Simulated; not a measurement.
Given:

LiCl:
```yaml
crystal:
  lattice:
    - [0.00000, 2.53208, 2.53208]
    - [2.53208, 0.00000, 2.53208]
    - [2.53208, 2.53208, 0.00000]
  atoms:
    - { symbol: Li, position: [0.00000, 0.00000, 0.00000] }
    - { symbol: Cl, position: [0.50000, 0.50000, 0.50000] }
```

This is the PBEsol-relaxed structure.

**Question.** All from DFT-PBEsol with PAW potentials, unless another level is named. Estimate the Born charges (a third of the trace).

**Answer.** Li +1.17, Cl -1.17 e.

**Question.** And the electronic dielectric constant ε∞ (DFPT)?

**Answer.** 3.07.

Space group Fm-3m (rock salt). The cell was relaxed with PBEsol under the symmetry of its start.

Potentials: the later of the program's two PAW sets.
